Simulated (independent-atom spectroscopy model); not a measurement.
## SbSeBr: neutron scattering length density

Material: SbSeBr, density 5.071 g/cm³ (from a DFT-relaxed cell). Computed from tabulated neutron scattering lengths and cross sections; absorption goes as the wavelength, and magnetic scattering is left out.

Wavelength 2.36 Å.

| Item | Value |
| --- | --- |
| Scattering length density | 2.21 × 10⁻⁶ Å⁻² |
| Critical q | 0.0105 Å⁻¹ |
| Absorption coefficient | 0.336 cm⁻¹ |
| Incoherent coefficient | 0.00457 cm⁻¹ |
| N × coherent cross section (no crystal structure) | 0.192 cm⁻¹ |
| 1/e length, absorption and incoherent | 29.4 mm |
| X-ray scattering length density at Cu Kα (rₑNΣf₁, Henke) | 36.3 × 10⁻⁶ Å⁻² |
